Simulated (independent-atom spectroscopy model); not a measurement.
# X-ray reflectivity of Ni / CdTe / B₄C / SrTiO₃

Simulated: specular X-ray reflectivity by Parratt recursion with Névot-Croce roughness and Henke factors; no beam divergence or background; θ is the grazing angle of incidence, not 2θ. Photon energy 8047.8 eV; layers from the top.

| layer | density (g/cm³) | thickness (nm) | roughness of its top (nm) |
| --- | --- | --- | --- |
| Ni | 8.25 | 4.74 | 0.26 |
| CdTe | 5.82 | 2.52 | 0.12 |
| B₄C | 2.36 | 3.93 | 0.16 |
| SrTiO₃ | 5.12 | substrate | 0.53 |

(θ (°), log₁₀ R): (0.100, -0.01), (0.150, -0.01), (0.200, -0.02), (0.250, -0.03), (0.300, -0.14), (0.350, -0.53), (0.400, -0.51), (0.450, -0.61), (0.500, -0.79), (0.550, -1.06), (0.600, -1.43), (0.650, -1.93), (0.700, -2.51), (0.750, -2.66), (0.800, -2.51), (0.850, -2.47), (0.900, -2.56), (0.950, -2.76), (1.000, -3.01), (1.050, -3.19), (1.100, -3.22), (1.150, -3.19), (1.200, -3.21), (1.250, -3.30), (1.300, -3.43), (1.350, -3.52), (1.400, -3.48), (1.450, -3.37), (1.500, -3.29), (1.550, -3.27), (1.600, -3.31), (1.650, -3.43), (1.700, -3.65), (1.750, -3.99), (1.800, -4.57), (1.850, -6.03), (1.900, -5.01), (1.950, -4.46), (2.000, -4.23), (2.050, -4.12)

The reflectivity stays below one half from 0.35° on. Away from its ends the grid shows 4 minima deeper than 0.02 in log₁₀ R, and log₁₀ R is -4.1 at 2.05°.
